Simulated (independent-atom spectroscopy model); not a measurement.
Simulated microprobe data: single-scattering Monte Carlo (8000 tracks, Dirac elastic cross sections, Joy-Luo stopping), k-ratios against notional pure-element standards, absorption on the way out, no fluorescence or Coster-Kronig feeding. H to Be give no line.

Question: At 10 keV and take-off angle 52.5° a compound of density 4.293 g/cm³ gives the k-ratios Cr Kα 0.296, Cd Lα 0.271, S Kα 0.400. It holds only these elements. What is its simplest formula?

Answer: The composition follows by iterating the matrix correction: Cr₂CdS₄, with mass fractions Cr 30.2 %, Cd 32.6 %, S 37.2 %. The matrix corrections, mass fraction over k-ratio, are Cr 1.02, Cd 1.20, S 0.93; the escaping fractions of the generated X-rays are Cr 0.98, Cd 0.94, S 0.93.

Run: 0.33 s of CPU time on 1 thread of Intel(R) Xeon(R) Processor @ 2.60GHz (shared host), peak memory 0.87 GiB. The time includes the standards where they had not yet been cached.
